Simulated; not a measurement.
# Calculated 41K nuclear quadrupole resonance for K₂RbCO₃F

Cell: a Materials Project structure (computed, not necessarily an observed phase).

Space group C2 (No. 5); a = 12.0809, b = 7.6501, c = 7.2088 Å, β = 120.59°.

```csv
site,Wyckoff,site symmetry,x,y,z
K1,2a,2,0.5000,0.1835,0.0000
K2,4c,1,0.7831,0.9667,0.0663
K3,2b,2,0.5000,0.8165,0.5000
Rb,4c,1,0.7820,0.0322,0.5642
C7,2a,2,0.5000,0.7507,0.0000
C8,2b,2,0.5000,0.2500,0.5000
O9,4c,1,0.5852,0.8373,0.1707
O11,2a,2,0.5000,0.5790,0.0000
O12,4c,1,0.5842,0.1645,0.6727
O13,2b,2,0.5000,0.4216,0.5000
F,4c,1,0.7503,0.2488,0.2400
```

One atom of each set is listed; the run and its k-mesh use a cell of 16 atoms with edges of 7.15, 7.15, 7.21 Å.

Computed with an electronic-structure code: DFT, r2SCAN, plane waves and PAW, scalar-relativistic, 500 eV cutoff, Γ-centred 4×4×4 k-points, Fermi–Dirac smearing 0.02 eV.

41K: I = 3/2, Q = 73.40 mb (year-2017 value). Static lattice, zero field.

**Question.** Predict the zero-field 41K lines of each site.

**Answer.** For I = 3/2 there is one line, ν = (|C_Q|/2)(1 + η²/3)^½.

```
site  atoms  V_zz (10²¹ V/m²)  C_Q (MHz)     η  line frequencies (MHz)
  K1      1              1.85       3.28  0.86                    1.83
  K2      2             -2.15      -3.82  0.91                    2.16
  K3      1              1.88       3.33  0.76                    1.82
```

**Question.** And for ³⁹K (I = 3/2, Q = 60.30 mb) on K2?

**Answer.** C_Q scales with Q to -3.14 MHz, with lines at 1.77 MHz.

The largest force is 1.0 eV/Å, so the atoms aren't at the calculated equilibrium and relaxing them would move these values.

The run took 1.9 min of wall time (1.9 min of CPU time) and 1.3 GiB at its peak, on 1 thread of Arm Neoverse V2 (aarch64; 8 cores open to the job, memory cap 2.5 GiB, no GPU), a shared host with a load of 0.4 a core.
